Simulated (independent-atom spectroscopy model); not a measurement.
# Angle-resolved photoemission from 10 nm Sc on SiO₂

Calculated: angle-resolved photoelectron peak ratio of a uniform film on a substrate, with effective attenuation lengths from TPP-2M inelastic mean free paths (nominal band gaps) corrected for elastic scattering by the single-scattering albedo, Dirac-Hartree-Slater cross sections, magic-angle geometry in the dipole approximation. Angles are from the surface normal. Film Sc (2.81 g/cm³) on SiO₂ (2.2 g/cm³), photon energy 1486.7 eV, peaks Sc 2p3/2 (film) and O 1s (substrate).

Attenuation lengths: 2.43 nm for the film peak in the film, 2.17 nm for the substrate peak in the film and 2.59 nm in the substrate.

The ratio is R = R∞·[1 − exp(−d/(L_f cos θ))]/exp(−d/(L_s cos θ)), with L_f and L_s the first two lengths and R∞ = 1.133 the ratio of the bulk signals, which holds the third.

| emission angle (°) | film/substrate ratio |
| --- | --- |
| 0 | 112 |
| 10 | 120 |
| 20 | 151 |
| 30 | 230 |
